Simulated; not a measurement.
Cs2NaAlH6 in space group Fm-3m (No. 225; Cs on 8c, Na on 4b, Al on 4a, H on 24e) at seven volumes, DFT-r²SCAN with PAW potentials, atoms relaxed in a fixed cubic cell at each. One row is withheld.

```tsv
V (Å³/atom)	P (GPa)	gap on the k-mesh (eV)
14.433	2.93	3.06
14.908	1.79	2.95
15.384	0.81	2.84
15.860	-0.01	2.74
16.336	-0.72	2.65
16.812	?	?
17.287	-1.84	2.47
```

Problem. Fit the shown pressures and predict the withheld one.

Solution. P = (3/2)B₀(x^(7/2) − x^(5/2))[1 + (3/4)(B′ − 4)(x − 1)] with x = (V₀/V)^(2/3). Least squares on the six rows gives V₀ = 15.852 Å³/atom, B₀ = 25.5 GPa, B′ = 4.29. At V = 16.812, x = 0.9616 and P = -1.32 GPa. The run itself gave -1.33 GPa.

Problem. Do the same for the gap.

Solution. A parabola in y = ln(V/V₀) gives E_g = 2.74 + (-3.3)y + (1)y² eV; at y = 0.0588 the fit, before its coefficients are rounded, gives 2.56 eV. The run gave 2.56 eV.

The workflow started from a Materials Project entry (that database holds measured and hypothetical structures alike); the Crystallography Open Database copy checked does not list it. Whether it is the stable phase at ambient conditions was not checked. The r²SCAN relaxation kept the symmetry of its start; its stability against distortions is not shown here. Spin–orbit coupling is left out wherever it is not named.

Potentials: the later of the program's two PAW sets.
